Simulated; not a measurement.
## Ba₂ZnP₂: field gradients at two levels of theory

Cell: an entry of the Crystallography Open Database (COD) whose atoms were relaxed with PBE, the cell held.

```cif
data_Ba2ZnP2
_symmetry_space_group_name_H-M 'Ibam'
_symmetry_Int_Tables_number 72
_cell_length_a 6.7560
_cell_length_b 13.1080
_cell_length_c 6.3850
_cell_angle_alpha 90.000
_cell_angle_beta 90.000
_cell_angle_gamma 90.000
loop_
_atom_site_label
_atom_site_type_symbol
_atom_site_symmetry_multiplicity
_atom_site_Wyckoff_symbol
_atom_site_fract_x
_atom_site_fract_y
_atom_site_fract_z
Ba Ba 8 j 0.1926 0.3602 0.0000
Zn Zn 4 a 0.0000 0.0000 0.2500
P P 8 j 0.1999 0.1058 0.0000
```

One atom of each set is listed; the run and its k-mesh use a cell of 10 atoms with edges of 8.03, 8.03, 8.03 Å.

First run. Computed with an electronic-structure code: DFT, PBE, plane waves and PAW, scalar-relativistic, 420 eV cutoff, Γ-centred 6×6×6 k-points, Fermi–Dirac smearing 0.02 eV.

```
site  V_zz (10²¹ V/m²)     η
  Ba             -5.68  0.66
  Zn             0.088  0.85
   P             -3.71  0.25
```

Second run. The same atoms and settings, except that the functional is r2SCAN and the cutoff is 500 eV.

Problem. Given the first result, estimate the second.

Solution. 

```
site   V_zz     η  change of V_zz
  Ba  -5.71  0.62           -0.03
  Zn  0.082  0.19           -0.01
   P  -3.61  0.21           +0.10
```

The largest change of V_zz is on P, from -3.71 to -3.61. In per cent, |V_zz| changes by +1 on Ba, -3 on P (all sites that start above 0.5).

Without spin–orbit coupling (the program notes it for Ba) the gradients can shift by some per cent, and by up to a factor of two, as the program warns.
For the first run: With a gap of 0.7 eV on this mesh, small gradients can still move by 0.1 × 10²¹ V/m² or more as the k-mesh gets denser.
For the second run: With these PAW files V_zz is typically within 2 to 3 % of all-electron values, but misses above 10 % occur on Zn. With a gap of 0.9 eV on this mesh, small gradients can still move by 0.1 × 10²¹ V/m² or more as the k-mesh gets denser.

Timing: two timed runs behind this (inputs of 10 atoms) took 2.2 min of wall time each, on one thread of Arm Neoverse V2. Launch command: `dft run input.yaml --threads 1 --pin off --max-ram 3072MiB --backend cpu --events-out ev --progress --plain --runs-dir out`. The hosts were shared, so the times are rough. The program was a development build.
